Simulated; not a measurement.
Formation energies at 0 K from DFT-PBEsol with PAW potentials, against the elements in the same set-up, with no fitted corrections:

| phase | ΔH_f (eV/atom) |
|---|---|
| TaC, zinc blende | -0.059 |
| Ta4C3, R-3m (Ta on 6c, C on 6c, Ta on 6c, C on 3a) | -0.698 |
| Ta2C, P4/nmm (Ta on 2a, Ta on 2c, C on 2c) | 0.307 |

Task: Is Ta2C, P4/nmm (Ta on 2a, Ta on 2c, C on 2c) stable against these phases and the elements?

Result: The lowest competing mixture is 0.78 Ta4C3 + 0.22 Ta (fractions of atoms) at -0.543 eV/atom, so it lies 850 meV/atom above it and would decompose. This holds against the listed phases only: rock-salt TaC and the usual trigonal Ta2C are not among them. Further phases could change the decomposition products and raise the distance, but could not make this cell stable.

Constructed cells (a structure type filled with these elements, in neither database checked): Ta2C, P4/nmm (Ta on 2a, Ta on 2c, C on 2c). Typed or built starts, not in the databases checked: TaC, zinc blende; Ta4C3, R-3m (Ta on 6c, C on 6c, Ta on 6c, C on 3a). Not the usual ambient phase: TaC, zinc blende. All cells were relaxed under the symmetry of their starts (and spin orders); stability against distortions was not tested throughout. Named crystals with no word on spin ran without spin polarisation. Spin–orbit coupling is left out wherever it is not named.

Potentials: the earlier of the program's two PAW sets. The files were generated under PBE; for other functionals the program regenerates the frozen cores, and for LDA and PBEsol the local potential too.

Formation energies count from the lowest solids of the elements computed at the same level, not from gases.
